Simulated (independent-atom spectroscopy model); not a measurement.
Simulated: angle-resolved photoelectron peak ratio of a uniform film on a substrate, with effective attenuation lengths from TPP-2M inelastic mean free paths (nominal band gaps) corrected for elastic scattering by the single-scattering albedo, Dirac-Hartree-Slater cross sections, magic-angle geometry in the dipole approximation. Angles are from the surface normal. Film In (6.69 g/cm³) on GaAs (5.32 g/cm³), photon energy 5414.7 eV, peaks In 2p3/2 (film) and As 2p3/2 (substrate).

Attenuation lengths: 3.08 nm for the film peak in the film, 6.82 nm for the substrate peak in the film and 6.23 nm in the substrate.

Question: The model is R = R∞·[1 − exp(−d/(L_f cos θ))]/exp(−d/(L_s cos θ)), with L_f and L_s the lengths of the film and substrate peaks in the film, and R∞ = 4.327 the ratio of the two bulk signals. How thick is the film?

| emission angle (°) | film/substrate ratio |
| --- | --- |
| 0 | 13.2 |
| 10 | 13.4 |
| 20 | 14.4 |
| 30 | 16.2 |
| 40 | 19.7 |
| 45 | 22.6 |
| 50 | 27.0 |
| 55 | 33.9 |

Answer: d = 8.1 nm. At normal emission 1 − exp(−d/L_f) = 0.928 and exp(−d/L_s) = 0.305, which gives R ≈ 13.2.
